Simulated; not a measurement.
Trajectory cell Cs8Pb8Cl24 of cubic perovskite CsPbCl3

Level of theory: DFT, PBEsol, PAW, plane waves.

Command:

```sh
dft run in.yaml --threads 2 --pin off --max-ram 20900MiB --runs-dir r --events-out ev --progress --plain --backend cuda --devices 0, --max-vram 18GiB
```

The input less its lattice and atoms:

```yaml
accuracy: low
kpoints:
  mp_grid: { grid: [1, 1, 1] }
hamiltonian:
  xc: pbesol
scf:
  occupations: { method: fermi_dirac, width: 0.1 }
md:
  ensemble: nvt_langevin
  timestep: 2.5
  n_steps: 240
  temperature: 1200
  temperature_schedule: [{ n_steps: 120, end_temperature: 1200 }, { n_steps: 120, end_temperature: 1200 }]
  friction: 0.02
  initial_velocities: maxwell_boltzmann
  seed: 1
```

Start:

```xyz
40
Lattice="11.3017 0.0000 0.0000 0.0000 11.3017 0.0000 0.0000 0.0000 11.3017" Properties=species:S:1:pos:R:3 pbc="T T T"
Cs   11.2742    0.0390    0.0007
Cs   11.2983    0.0014    5.6559
Cs   11.3013    5.6533    0.0261
Cs    0.0120    5.6141    5.6410
Cs    5.6066   11.2872    0.0209
Cs    5.6498    0.0191    5.6815
Cs    5.6436    5.6536   11.3003
Cs    5.6476    5.6218    5.6416
Pb    2.8536    2.8049    2.8565
Pb    2.8500    2.8635    8.4359
Pb    2.8556    8.4748    2.8654
Pb    2.8298    8.4657    8.4907
Pb    8.4960    2.8019    2.8113
Pb    8.4954    2.8174    8.4563
Pb    8.4881    8.4631    2.8011
Pb    8.4965    8.4417    8.4451
Cl    2.8287    2.8227    0.0034
Cl    2.8594    2.8101    5.6544
Cl    2.8251    8.4740   11.2539
Cl    2.8088    8.4889    5.6747
Cl    8.4795    2.7767    0.0085
Cl    8.4662    2.8020    5.6244
Cl    8.4502    8.4662   11.2755
Cl    8.4797    8.4753    5.6274
Cl   11.2775    2.8063    2.8058
Cl   11.2723    2.8343    8.4744
Cl   11.2428    8.4883    2.8139
Cl    0.0121    8.4868    8.5025
Cl    5.6265    2.8144    2.8016
Cl    5.6385    2.8244    8.4657
Cl    5.6277    8.4979    2.8748
Cl    5.6895    8.4669    8.4970
Cl    2.7992    0.0449    2.8352
Cl    2.8403   11.3013    8.4614
Cl    2.8208    5.6699    2.8767
Cl    2.8408    5.6512    8.4831
Cl    8.4817   11.2939    2.8080
Cl    8.4732    0.0067    8.4716
Cl    8.4984    5.6602    2.7977
Cl    8.4774    5.6323    8.4637
```

Some of the steps:

```
step  free energy without the kinetic part, less step 0 (eV)  temperature (K)  largest force component (eV/Å)
   0                                                   0.000             1170                            0.28
   5                                                   0.204             1123                            0.79
  10                                                   0.747             1278                            1.74
  15                                                   0.947             1037                            1.97
  20                                                   0.480             1303                            1.34
  25                                                   0.365             1303                            1.08
  30                                                   0.695             1345                            1.41
  35                                                   1.022             1037                            1.49
  40                                                   1.459              923                            1.58
  45                                                   1.501              925                            2.27
  50                                                   1.387              958                            2.49
  55                                                   1.315              999                            1.85
  60                                                   1.216              902                            1.47
  65                                                   1.014              906                            1.84
  70                                                   1.009              991                            1.83
  75                                                   1.131             1110                            1.65
  80                                                   1.267             1336                            1.59
  85                                                   1.383             1234                            1.57
  90                                                   1.352             1058                            1.29
  95                                                   1.041              923                            1.17
 100                                                   0.774              997                            1.13
 105                                                   0.698              933                            1.38
 110                                                   0.716             1043                            1.51
 115                                                   0.789             1213                            1.35
 120                                                   0.896             1076                            1.30
 125                                                   0.894              990                            1.12
 130                                                   1.029              889                            1.81
 135                                                   1.398              909                            1.81
 140                                                   1.661              790                            2.42
 145                                                   1.458             1164                            1.52
 150                                                   1.469             1066                            1.24
 155                                                   1.964             1172                            1.57
 160                                                   2.506             1034                            2.10
 165                                                   2.671             1125                            1.92
 170                                                   2.570             1172                            1.87
 175                                                   2.521             1194                            1.99
 180                                                   2.491             1215                            2.19
 185                                                   2.403             1220                            2.42
 190                                                   2.208             1231                            2.01
 195                                                   2.391             1221                            1.98
 200                                                   2.447             1201                            1.51
 205                                                   2.334             1071                            1.41
 210                                                   2.304             1220                            2.08
 215                                                   2.263             1061                            1.80
 220                                                   2.249             1014                            1.36
 225                                                   2.062             1155                            1.35
 230                                                   1.873             1245                            1.79
 235                                                   2.069             1252                            2.12
 240                                                   2.596             1265                            2.68
```

Structure at step 120 of the program's count:

```xyz
40
Lattice="11.3017 0.0000 0.0000 0.0000 11.3017 0.0000 0.0000 0.0000 11.3017" Properties=species:S:1:pos:R:3 pbc="T T T"
Cs    0.0712   11.0613    0.5038
Cs    0.7171    0.4414    5.8657
Cs   10.9982    5.3629   11.1494
Cs   10.9179    6.0649    5.4528
Cs    5.4973   10.6883    0.1034
Cs    5.7094   10.6954    5.3030
Cs    5.6413    5.4417    0.0871
Cs    5.5335    5.5721    6.1362
Pb    3.2786    2.8246    2.9538
Pb    2.6378    2.7923    8.3267
Pb    2.7868    8.3924    2.8331
Pb    2.5489    8.3389    8.5942
Pb    8.7761    3.0253    2.8712
Pb    8.6139    2.6096    8.6312
Pb    8.5278    8.4520    2.8620
Pb    8.2750    8.4173    8.5413
Cl    2.2765    2.4650   10.9120
Cl    2.5523    3.5144    5.2767
Cl    3.9144    8.1767   11.2042
Cl    2.3031    7.8564    5.4044
Cl    8.7843    1.7563   11.0435
Cl    9.3705    3.2727    5.2911
Cl    8.4649    8.5636    0.0488
Cl    8.2731    7.5325    5.8277
Cl    0.1524    2.6535    2.5360
Cl   11.2929    2.7969    8.0313
Cl    0.0028    8.7859    2.7913
Cl   10.7193    8.0422    9.2520
Cl    5.8648    2.6195    1.8716
Cl    5.4245    3.1368    7.9797
Cl    5.8003    7.3431    3.2426
Cl    5.1932    8.7567    7.7125
Cl    2.7348    0.0993    3.1717
Cl    3.2007   11.2278    8.5357
Cl    2.2805    5.6851    2.6203
Cl    2.2267    5.3998    8.7084
Cl    8.2220   11.1574    3.2242
Cl    7.7807   11.0858    8.0586
Cl    8.8316    5.6566    2.1329
Cl    8.2298    5.1626    9.4479
```

End:

```
Cs Pb Cl
1.0
    11.30174    0.00000    0.00000
     0.00000   11.30174    0.00000
     0.00000    0.00000   11.30174
Cs Pb Cl
8 8 24
Cartesian
  11.0894 11.2110 0.7384
  0.7122 0.3841 5.5368
  11.2672 5.3459 10.9385
  10.9222 5.9706 5.7668
  5.9111 10.5334 0.1082
  5.4220 11.2564 4.9943
  5.1428 5.7593 0.2918
  5.5805 5.3105 6.3052
  3.3352 2.9160 3.0559
  2.9406 2.8799 8.8257
  2.6398 8.6503 3.1374
  2.7673 8.5164 8.7409
  8.7029 3.2724 2.4910
  8.6065 2.4569 8.3952
  8.0356 8.7679 3.1932
  8.4638 8.1695 8.6044
  2.5987 2.0135 0.2271
  2.5464 4.4770 5.3863
  3.0386 9.0032 0.2992
  2.2940 8.2009 6.0676
  8.0523 2.0381 11.0973
  8.6174 3.1201 5.2194
  9.1075 8.9563 0.0573
  8.9788 8.6838 5.7018
  11.1907 2.4017 2.4980
  0.4701 3.6060 8.2936
  10.9725 8.4429 3.0364
  0.1344 7.5726 8.8109
  5.5135 2.1212 2.4741
  5.5130 2.2601 7.4778
  5.6610 7.7828 3.2665
  5.8045 9.0847 8.2861
  2.1717 0.5676 2.8236
  1.9968 0.1914 8.8999
  2.1732 5.9629 2.1561
  3.3557 5.8346 8.7293
  7.8256 0.1786 3.0807
  8.4081 11.1509 7.7584
  9.0155 5.9239 2.0416
  8.3516 5.3141 8.5373
```

The run ended as planned.

Time: 7.4 min of wall time on one NVIDIA H100 with 2 processor threads, on a host shared with other runs; peak host memory 1.2 GiB.
